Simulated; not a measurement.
ZnSnO3 (space group R-3)

```
CELL_PARAMETERS angstrom
      2.62801     1.51728     4.61163
     -2.62801     1.51728     4.61163
      0.00000    -3.03457     4.61163
ATOMIC_POSITIONS crystal
  Zn 0.36451 0.36451 0.36451
  Zn 0.63549 0.63549 0.63549
  Sn 0.14839 0.14839 0.14839
  Sn 0.85161 0.85161 0.85161
  O  0.04964 0.44710 0.75573
  O  0.95036 0.55290 0.24427
  O  0.75573 0.04964 0.44710
  O  0.24427 0.95036 0.55290
  O  0.44710 0.75573 0.04964
  O  0.55290 0.24427 0.95036
```

A phonon eigenvector at Γ is frozen into this cell: atom i moves by Q times the vector below, so Q is the largest atomic displacement, in Å. The cell is held.

```
atom       x       y       z
----  ------  ------  ------
Zn1    0.000   0.000   0.012
Zn2    0.000   0.000  -0.012
Sn3    0.000   0.000  -0.128
Sn4    0.000   0.000   0.128
O5     0.933  -0.253  -0.255
O6    -0.933   0.253   0.255
O7    -0.248   0.935  -0.255
O8     0.248  -0.935   0.255
O9    -0.685  -0.682  -0.255
O10    0.685   0.682   0.255
```

Calculation: LDA (plane waves to 420 eV, PAW, scalar-relativistic). k mesh 8×8×8 (Γ-centred), Fermi-Dirac smearing 0.05 eV. Energies are smeared free energies. This structure of ZnSnO3 comes from the Materials Project and wasn't matched to a measured cell, so whether it has been observed is unchecked. ZnSnO3 was relaxed with its symmetry unable to fall. The zero of ΔE is the undisplaced structure.

| Q (Å) | ΔE (meV/cell) |
|---|---|
| -0.2800 | withheld |
| -0.2333 | 3665 |
| -0.1867 | 2218 |
| -0.1400 | 1184 |
| -0.0933 | 501 |
| -0.0467 | 120 |
| 0.0000 | 0 |
| 0.0467 | 110 |
| 0.0933 | 424 |
| 0.1400 | 923 |
| 0.1867 | 1589 |
| 0.2333 | 2410 |
| 0.2800 | 3375 |

Fit a polynomial form (powers 2, 3, 4) to the given rows and predict ΔE at Q = -0.2800.

Least squares on the 12 given rows: ΔE = (52880)·Q² + (-49370)·Q³ + (51670)·Q⁴, in meV/cell with Q in Å; root-mean-square residual 4.8 meV/cell. At -0.2800 the fit gives 5547 meV/cell; the calculation gives 5601 meV/cell, so the extrapolation is off by -54 (-1.0 %). The quadratic term alone would give 4146 meV/cell.

(A displaced cell: forces are minus the slopes of the energy, force constants its curvatures, and phonons follow from these.)
